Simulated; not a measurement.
Al (simple cubic, Pm-3m) at seven volumes, plane-wave PAW r²SCAN, scaled uniformly. One row is withheld.

| V (Å³/atom) | P (GPa) |
|---|---|
| 18.069 | 6.97 |
| 18.665 | 4.27 |
| 19.261 | 1.97 |
| 19.856 | 0.00 |
| 20.452 | -1.67 |
| 21.048 | -3.09 |
| 21.643 | ? |

Task: Fit the shown pressures and predict the withheld one.

Result: P = (3/2)B₀(x^(7/2) − x^(5/2))[1 + (3/4)(B′ − 4)(x − 1)] with x = (V₀/V)^(2/3). Least squares on the six rows gives V₀ = 19.858 Å³/atom, B₀ = 60.2 GPa, B′ = 4.30. At V = 21.643, x = 0.9442 and P = -4.31 GPa. The run itself gave -4.29 GPa.

The cell is a constructed one: a structure type filled with these elements; neither database checked (COD, Materials Project) lists it. It is not the phase usual at ambient conditions (space group No. 225). Symmetry was held in the r²SCAN relaxation. At this level the phase is mechanically unstable.

Potentials: the later of the program's two PAW sets.
